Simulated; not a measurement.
A distorted cell of AlN (rock salt):

```
CELL_PARAMETERS angstrom
      0.00000     1.96794     1.96794
      1.96794     0.00000     1.96794
      1.96794     1.96794     0.00000
ATOMIC_POSITIONS crystal
  Al 0.50000 0.50000 0.50000
  N  0.00000 0.00000 0.00000
```

All values below come from PBE (plane waves to 420 eV, PAW, scalar-relativistic). k mesh 14×14×14 (Γ-centred), Fermi-Dirac smearing 0.05 eV. Energies are smeared free energies. Compression counts positive. AlN was placed on the given prototype; in this space group it isn't among the measured cells at hand, so whether it has been observed is unchecked; the measured ambient cells at hand have space group No. 186 or 216. AlN was relaxed with its symmetry unable to fall. The relaxation of AlN began in Pnma and ended in this group.

Q: Give the stress tensor in GPa and the pressure.

A: 
```
   31.0      0.0      0.0
    0.0     31.0      0.0
    0.0      0.0     31.0
```
The pressure, a third of the trace, is 31.0 GPa.

Q: It is the relaxed cell scaled evenly to V/V₀ = 0.904, atoms relaxed where free. What is its energy relative to the relaxed cell?

A: 72.2 meV/atom.

(Under strain, the slope of the energy per volume gives the stress and its curvature an elastic modulus.)
